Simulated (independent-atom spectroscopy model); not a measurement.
**X-ray reflectivity of GaN / Si**

Simulated: specular X-ray reflectivity by Parratt recursion with Névot-Croce roughness and Henke factors; no beam divergence or background; θ is the grazing angle of incidence, not 2θ. Photon energy 8047.8 eV; layers from the top.

| layer | density (g/cm³) | thickness (nm) | roughness of its top (nm) |
| --- | --- | --- | --- |
| GaN | 5.45 | 4.1 | 0.79 |
| Si | 2.33 | substrate | 1 |

(θ (°), log₁₀ R): (0.100, -0.01), (0.150, -0.01), (0.200, -0.03), (0.250, -0.44), (0.300, -0.75), (0.350, -0.99), (0.400, -1.21), (0.450, -1.41), (0.500, -1.60), (0.550, -1.80), (0.600, -2.00), (0.650, -2.20), (0.700, -2.42), (0.750, -2.64), (0.800, -2.87), (0.850, -3.12), (0.900, -3.38), (0.950, -3.64), (1.000, -3.90), (1.050, -4.13), (1.100, -4.32), (1.150, -4.44), (1.200, -4.51), (1.250, -4.56), (1.300, -4.62), (1.350, -4.68), (1.400, -4.76), (1.450, -4.85), (1.500, -4.96), (1.550, -5.09), (1.600, -5.22), (1.650, -5.37), (1.700, -5.53), (1.750, -5.70), (1.800, -5.87), (1.850, -6.06), (1.900, -6.24), (1.950, -6.43), (2.000, -6.61), (2.050, -6.78), (2.100, -6.95), (2.150, -7.11), (2.200, -7.26), (2.250, -7.41), (2.300, -7.56), (2.350, -7.71), (2.400, -7.86), (2.450, -8.01), (2.500, -8.17), (2.550, -8.34), (2.600, -8.51), (2.650, -8.68), (2.700, -8.86)

The reflectivity stays below one half from 0.25° on. Away from its ends the grid shows no minima deeper than 0.02 in log₁₀ R, and log₁₀ R is -8.9 at 2.7°.
